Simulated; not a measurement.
**SnPbSe2 (ordering on rocksalt): the band gap by level of theory**

All numbers come from a PAW code. Simulation only: spin-unpolarised, and no claim that this is the phase found in nature.

The cell is an ordered 4-atom cell of SnPbSe2 on the rocksalt lattice (P4/mmm); cell and atoms were relaxed with r2SCAN. Space group P4/mmm (No. 123), tetragonal; a = 4.308 Å, c = 6.115 Å in the conventional setting, 28.37 Å³ an atom. Sn has 6 Se at 3.05–3.06 Å; Se has 4 Pb at 3.05 Å and 2 Sn at 3.06 Å; Pb has 6 Se at 3.05–3.06 Å; Se has 4 Sn at 3.05 Å and 2 Pb at 3.06 Å.

```
Sn Se Pb
1.0
     4.30831    0.00000    0.00000
     0.00000    4.30831    0.00000
     0.00000    0.00000    6.11470
Sn Se Pb
1 2 1
Direct
  0.00000 0.00000 0.00000
  0.00000 0.00000 0.50000
  0.50000 0.50000 0.00000
  0.50000 0.50000 0.50000
```

Relaxed lattice by functional, symmetry kept:
```csv
functional,k mesh,a (Å),c (Å),volume (Å³/atom)
PBE,6×6×4,4.335,6.157,28.93
r2SCAN,6×6×4,4.308,6.115,28.37
```

```
 level  k mesh             gap (eV)    kind  edges  least direct gap (eV)       rough cost
   PBE   6×6×4  none (overlap 0.10)       –      –                      –  40 core-seconds
r2SCAN   6×6×4                 0.06  direct      R                   0.06  50 core-seconds
 HSE06   4×4×4                 0.09  direct      R                   0.09  12 core-minutes
```
All runs use a smearing of 0.02 eV.
Wave cutoffs: 420 eV, 500 eV (r2SCAN).
Costs come from shared machines and give only the order; PBE's includes the band path. The runs had 2 threads of AMD EPYC 7571, with other jobs on the host.

The HSE06 gap is direct at R: 0.09 eV. With r2SCAN, at Γ the top three valence levels group as 1+2 from the top, spread over 32 meV.


Spin-orbit coupling is left out; in compounds of Pb, Bi, Tl or Hg it can lower a gap by up to about 1 eV, split its edges or invert the bands.

Gaps or overlaps of about a tenth of an eV are at the limit of these meshes: between the points read a gap can be smaller or closed.

The meshes of the hybrids are coarse, so their gaps aren't converged to the digits shown.

The splittings at Γ are without spin-orbit coupling, which regroups them where it is of like size or larger.
